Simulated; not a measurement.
The relaxed structure here is a generated cell of Zn: the first start was made by a random draw of sites in a space group, and the end was not matched to a known phase here, so it may be hypothetical. Known forms of Zn include space group No. 194.

The end point of a relaxation of Zn. All values below come from PBE (plane waves to 420 eV, PAW, scalar-relativistic).

```xyz
4
Lattice="-1.3890 1.3890 8.2228 1.3890 -1.3890 8.2228 1.3890 1.3890 -8.2228" Properties=species:S:1:pos:R:3 pbc="T T T"
Zn     1.3890     0.0000     4.1114
Zn     0.0000     0.0000     0.0000
Zn     0.0000     1.3890     6.0027
Zn     0.0000     1.3890     2.2200
```

**Question.** Find the space group and the Wyckoff positions (tolerance 0.01 Å).

**Answer.** Space group I-4m2 (No. 119); a = b = 2.7781 Å, c = 16.4455 Å, α = β = γ = 90.00°

```csv
atom,site,symmetry,x,y,z
Zn,2d,-4m2,0.5000,0.0000,0.2500
Zn,2a,-4m2,0.0000,0.0000,0.0000
Zn,4f,2mm.,0.0000,0.5000,0.1350
```

**Question.** Give the shortest distances between elements (the closest pairs, up to four, under 3.6 Å).

**Answer.** Zn–Zn 2.62 Å.

```yaml
volume_per_atom: 15.87 Å³
band_gap: no gap (metallic)
Density of states at the Fermi level: about 0.27 states/eV/atom (0.05 eV Fermi–Dirac broadening, 23×23×23 k-mesh)
```

No spin polarisation in the result.

The run could not lose the symmetry of its start: the end is stationary, and may be a saddle point rather than a minimum.
